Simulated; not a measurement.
Al$_{4}$C$_{3}$ in space group R-3m (No. 166; Al on 6c, Al on 6c, C on 6c, C on 3a) at seven volumes, LDA in a plane-wave PAW code, shape and atoms relaxed at each. One row is withheld.

| V (Å³/atom) | P (GPa) | gap on the k-mesh (eV) |
|---|---|---|
| 10.196 | 19.52 | 1.27 |
| 10.532 | 12.04 | 1.28 |
| 10.869 | ? | ? |
| 11.205 | 0.00 | 1.31 |
| 11.541 | -4.82 | 1.32 |
| 11.877 | -8.98 | 1.34 |
| 12.213 | -12.57 | 1.35 |

Task: Fit the shown pressures and predict the withheld one.

Result: Third-order Birch–Murnaghan: P = (3/2)B₀(x^(7/2) − x^(5/2))[1 + (3/4)(B′ − 4)(x − 1)] with x = (V₀/V)^(2/3). Least squares on the six rows gives V₀ = 11.205 Å³/atom, B₀ = 172.4 GPa, B′ = 3.87. At V = 10.869, x = 1.0205 and P = 5.57 GPa. The run itself gave 5.58 GPa.

Task: Do the same for the gap.

Result: A parabola in y = ln(V/V₀) gives E_g = 1.31 + (0.5)y + (0)y² eV; at y = -0.0304 that is 1.29 eV. The run gave 1.30 eV.

The workflow started from a Materials Project entry (that database holds measured and hypothetical structures alike); the Crystallography Open Database files this formula in space group No. 166, but the cells were not matched. Its standing as an ambient phase is unchecked. The LDA relaxation kept the symmetry of its start; whether a distortion lowers the energy is not shown.

Potentials: the later of the program's two PAW sets.
